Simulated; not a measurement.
CrGeN₄Si:
```xyz
7
Lattice="2.8756 0.0000 0.0000 -1.4378 2.4904 0.0000 0.0000 0.0000 40.0000" Properties=species:S:1:pos:R:3 pbc="T T F"
N      1.4378     0.8301    16.4907
Si     0.0000     0.0000    16.9935
N      0.0000     0.0000    18.7305
Cr     0.0000     1.6602    19.8610
N      0.0000     0.0000    20.9887
Ge     0.0000     0.0000    22.8403
N      1.4378     0.8301    23.5093
```
Free-standing layer in the xy plane with vacuum along z and no interaction between images.

Relaxed with r²SCAN+D4.

Q: All from DFT-r²SCAN+D4 with PAW potentials, unless another level is named. Give the hole effective mass, in the valley at Γ.

A: 2.8 mₑ.

Q: Next, the band gap?

A: 0.30 eV (indirect).

Q: What about the ionisation potential (Kohn–Sham)?

A: 6.07 from the upper, 5.33 eV from the lower vacuum level.

Space group P3m1 (Janus MA2Z4-type). The layer was typed in or built on a layer type; whether it exists free-standing was not checked. The r²SCAN+D4 relaxation kept the symmetry of its start; whether a distortion lowers the energy is not shown. The workflow began spin-polarised and lost its moments. The cell computed holds one magnetic atom, so no antiferromagnetic order was within reach. Scalar-relativistic: spin–orbit coupling is off unless named, which matters more the heavier the elements.

Potentials: the later of the program's two PAW sets.
